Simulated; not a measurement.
Ti₂N (anti-rutile)

```
Ti2N
1.0
    9.72235     0.00000     0.00000
    4.86117     4.86117     0.00000
    0.00000     0.00000     2.97960
Ti N
8 4
Direct
  0.29698   0.20302   0.50000
  0.79698   0.20302   0.50000
  0.70302   0.79698   0.50000
  0.20302   0.79698   0.50000
  0.00000   0.29698   0.00000
  0.50000   0.29698   0.00000
  0.00000   0.70302   0.00000
  0.50000   0.70302   0.00000
  0.00000   0.50000   0.50000
  0.50000   0.50000   0.50000
  0.00000   0.00000   0.00000
  0.50000   0.00000   0.00000
```

The atoms are displaced by Q × the pattern below (from a DFPT mode at M = (0.5, 0.5, 0.0), largest move 1; Q in Å), at fixed cell. It is one choice among 2 degenerate patterns. (q is in reciprocal vectors of the primitive cell; the cell shown is doubled to hold the pattern.)

| atom | x | y | z |
|---|---|---|---|
| Ti1 | -0.967 | 0.253 | 0.000 |
| Ti2 | 0.967 | -0.253 | 0.000 |
| Ti3 | -0.967 | 0.253 | 0.000 |
| Ti4 | 0.967 | -0.253 | 0.000 |
| Ti5 | 0.157 | -0.947 | 0.000 |
| Ti6 | -0.157 | 0.947 | 0.000 |
| Ti7 | 0.157 | -0.947 | 0.000 |
| Ti8 | -0.157 | 0.947 | 0.000 |
| N9 | -0.876 | 0.262 | 0.000 |
| N10 | 0.876 | -0.262 | 0.000 |
| N11 | 0.106 | -0.842 | 0.000 |
| N12 | -0.106 | 0.842 | 0.000 |

All values below come from LDA (plane waves to 420 eV, PAW, scalar-relativistic). k mesh 10×10×16 (Γ-centred), Fermi-Dirac smearing 0.05 eV. Energies are smeared free energies. With partly filled bands, energies and forces of such displacements shift with the k mesh and the smearing. The PAW data are the program's earlier set. Ti2N is run without spin polarisation. Ti2N was relaxed with its symmetry unable to fall. The zero of ΔE is the undisplaced structure. The last digit holds for this mesh only.

```
Q (Å)    ΔE (meV/cell)
-------  -------------
-0.1000          390.7
-0.0833          270.6
-0.0667       withheld
-0.0500           97.0
-0.0333           43.1
-0.0167           10.8
0.0000             0.0
0.0167            10.8
0.0333            43.1
0.0500            97.0
0.0667        withheld
0.0833           270.6
0.1000           390.7
```

Task: Fit an even polynomial form (powers 2, 4) to the given rows and predict ΔE at Q = -0.0667.

Result: Least squares on the 11 given rows: ΔE = (38780)·Q² + (29290)·Q⁴, in meV/cell with Q in Å; root-mean-square residual 0.08 meV/cell. At -0.0667 the fit gives 173.1 meV/cell; the calculation gives 172.9 meV/cell, so the interpolation is off by 0.2 (+0.1 %). The quadratic term alone would give 172.5 meV/cell.

(A displaced cell: forces are minus the slopes of the energy, force constants its curvatures, and phonons follow from these.)
